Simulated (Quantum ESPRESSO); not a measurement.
Space group R32, hexagonal axes (No. 155); a = b = 7.926 Å, c = 9.782 Å, α = β = 90.00°, γ = 120.00°

```json
[
 {"atom": "Cl", "site": "9e", "symmetry": ".2", "x": "0.4815", "y": "0.4815", "z": "0.5000"},
 {"atom": "Cs", "site": "3b", "symmetry": "32", "x": "0.0000", "y": "0.0000", "z": "0.5000"},
 {"atom": "Pb", "site": "3a", "symmetry": "32", "x": "0.0000", "y": "0.0000", "z": "0.0000"}
]
```
(The calculation used a cell of 5 atoms; values per cell refer to that cell.)

Cell and atoms were relaxed with PBEsol from Materials Project entry mp-675022, within its symmetry.

Q: What does PBE (stringent potentials; Quantum ESPRESSO, PseudoDojo norm-conserving, 88 Ry, without SOC) give for the electronic structure near the Fermi level?

A: The PBE gap is direct, 2.05 eV at B1. Spin-orbit coupling is left out; with 6p states at a band edge it can lower the gap by many tenths of an eV, most of a small gap.

The structure is a Materials Project entry; no match was found in the copy of COD used, and its stability was not checked.
